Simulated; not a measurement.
Problem. GaN (rock salt, Fm-3m) is relaxed with r²SCAN in a plane-wave PAW code. What lattice parameters of the conventional cell result?

Solution. a = 4.217 Å.

Problem. Is it a metal or does it have a gap at this level?

Solution. A gap of 1.16 eV, indirect.

This is a known high-pressure phase of the composition, computed here at zero pressure and temperature. The cell was relaxed with r²SCAN under the symmetry of its start; whether a distortion lowers the energy is not shown. Scalar-relativistic: spin–orbit coupling is off unless named, which matters more the heavier the elements.

Potentials: the later of the program's two PAW sets.
